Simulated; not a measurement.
This GeF2 structure is the end of a relaxation. The cell was found from a structure generator's guess, not taken from experiment.

All numbers below come from DFT PBE, scalar-relativistic, plane waves, PAW. Cutoff 420 eV, Γ-centred mesh, Gaussian smearing, no spin polarisation.

```yaml
crystal:
  lattice:
    - [5.48726, 0.00000, 0.00000]
    - [0.00000, 3.61071, 3.16128]
    - [0.00000, -3.61071, 3.16128]
  atoms:
    - { symbol: Ge, position: [0.00000, 0.53193, 0.53193] }
    - { symbol: F, position: [0.00000, 0.52193, 0.15552] }
    - { symbol: F, position: [0.00000, 0.15552, 0.52193] }
```

The zero of energy is the elements' standard structures at the same level (F₂ as a molecule); no fitted shifts are applied.

Question: What space group does it have?

Answer: Amm2 (No. 38). Conventional cell: a = 5.487 Å, b = 7.221 Å, c = 6.323 Å. Ge has 2 F at 1.80 Å; F is surrounded by 1 Ge at 1.80 Å.

Question: How far does it lie from the elements in energy?

Answer: −1.902 eV/atom.

Question: Is it a metal?

Answer: No, the gap on the 4×6×6 mesh is 3.26 eV.

The last run used a 4×6×6 mesh (in the run's order of axes) for its 3-atom cell and Gaussian smearing of 0.02 eV. Weakly bound directions are ill-defined at this level, which has no dispersion term. Kohn–Sham gaps at this level usually fall short of measured ones. Symmetry constrained the relaxation, so the result can be a saddle point. Another cell of GeF2 relaxed alike, in P2_12_12_1 (a cell as deposited in COD), lies 192 meV/atom lower, so this cell isn't the stable form at this level.

Wall times, where recorded: PBE single point (3 atoms), 3.1 s; PBE cell relaxation (4 runs, 3 to 12 atoms), 15 s to 8.7 min each. They ran on one thread of Intel Xeon Platinum 8259CL (Skylake/Cascade Lake). Launch command: `dft run input.yaml --threads 1 --pin off --max-ram 2560MiB --backend cpu --events-out ev --progress --plain --runs-dir out`. This isn't a like-for-like benchmark. The hosts were shared with other jobs. The program was a development build.
